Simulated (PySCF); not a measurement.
# BaCl+ (SMILES [Cl][Ba+]): values from several kinds of calculation

**Molecular properties.** Highest occupied level: -15.14 eV (HF/def2-TZVPD, PySCF) [1]. Highest occupied level: -11.07 eV (PBE/def2-TZVPD, PySCF) [1]. Highest occupied level: -12.29 eV (PBE0/def2-TZVPD, PySCF) [1]. Highest occupied level: -11.27 eV (r2SCAN/def2-TZVPD, PySCF) [1]. Highest occupied level: -14.54 eV (ωB97X/def2-TZVPD, PySCF) [1]. Mean static polarisability: 35.1 bohr³ (HF/def2-TZVPD, PySCF) [1]. Mean static polarisability: 41.5 bohr³ (PBE/def2-TZVPD, PySCF) [1]. Mean static polarisability: 39.1 bohr³ (PBE0/def2-TZVPD, PySCF) [1]. Mean static polarisability: 39.5 bohr³ (r2SCAN/def2-TZVPD, PySCF) [1]. Mean static polarisability: 37.5 bohr³ (ωB97X/def2-TZVPD, PySCF) [1]. Orbital gap: 10.72 eV (HF/def2-TZVPD, PySCF) [1]. Orbital gap: 4.21 eV (PBE/def2-TZVPD, PySCF) [1]. Orbital gap: 6.07 eV (PBE0/def2-TZVPD, PySCF) [1]. Orbital gap: 5.28 eV (r2SCAN/def2-TZVPD, PySCF) [1]. Orbital gap: 10.16 eV (ωB97X/def2-TZVPD, PySCF) [1].

[1] gas phase, geometry B3LYP-D3(BJ)/def2-TZVPD.

Each value carries the errors of the level beside it; levels differ from row to row.
